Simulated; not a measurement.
Each is relaxed and computed with PBEsol in a plane-wave PAW code. Which is the only metal?
A) SiGeC2, P-4m2 (Si on 1a, C on 2g, Ge on 1c)
B) Ge3N4, P6_3/m (Ge on 6h, N on 2c, N on 6h)
C) V2O5, Pmmn (V on 4e, O on 2a, O on 4e, O on 4e)
D) V3Ge, Fm-3m (Ge on 4a, V on 4b, V on 8c)

D, V3Ge, Fm-3m (Ge on 4a, V on 4b, V on 8c). V3Ge: metal; SiGeC2: gap 1.38 eV (indirect); Ge3N4: gap 2.08 eV (direct); V2O5: gap 1.83 eV (indirect). Spin orders computed, not proven ground states: V3Ge, Fm-3m (Ge on 4a, V on 4b, V on 8c) weakly ferrimagnetic (the small moment of V on 4b opposes those of V on 8c). Constructed cells (a structure type filled with these elements, in neither database checked): V3Ge, Fm-3m (Ge on 4a, V on 4b, V on 8c). Typed or built starts, not in the databases checked: SiGeC2, P-4m2 (Si on 1a, C on 2g, Ge on 1c). Standing as an ambient phase not checked: V2O5, Pmmn (V on 4e, O on 2a, O on 4e, O on 4e). Unstable at this level: V3Ge, Fm-3m (Ge on 4a, V on 4b, V on 8c). All cells were relaxed under the symmetry of their starts (and spin orders); stability against distortions was not tested throughout. Named crystals with no word on spin ran without spin polarisation. Scalar-relativistic: spin–orbit coupling is off unless named, which matters more the heavier the elements.

Potentials: the earlier of the program's two PAW sets. The files were generated under PBE; for other functionals the program regenerates the frozen cores, and for LDA and PBEsol the local potential too.
